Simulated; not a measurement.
Li3Sb:
```xyz
4
Lattice="0.0000 3.2725 3.2725 3.2725 0.0000 3.2725 3.2725 3.2725 0.0000" Properties=species:S:1:pos:R:3 pbc="T T T"
Li     3.2725     3.2725     3.2725
Li     4.9087     4.9087     4.9087
Li     1.6362     1.6362     1.6362
Sb     0.0000     0.0000     0.0000
```

Relaxed with r²SCAN.

Decompose the optical modes at the zone centre into irreducible representations, and say which are infrared and Raman allowed.

Point group m-3m: Γ_opt = 2T1u + T2g. Infrared: T1u. Raman: T2g.

Assign frequencies (DFPT, plane-wave PAW r²SCAN; without the LO–TO term).

T1u 164, T1u 337, T2g 337 cm⁻¹.

Space group Fm-3m. The workflow started from a Materials Project entry (that database holds measured and hypothetical structures alike); the Crystallography Open Database files this formula in space group No. 225, but the cells were not matched. Whether it is the stable phase at ambient conditions was not checked. The cell was relaxed with r²SCAN under the symmetry of its start; of distortions, only those at the zone centre were tested. Spin–orbit coupling is left out wherever it is not named.

Potentials: the later of the program's two PAW sets.
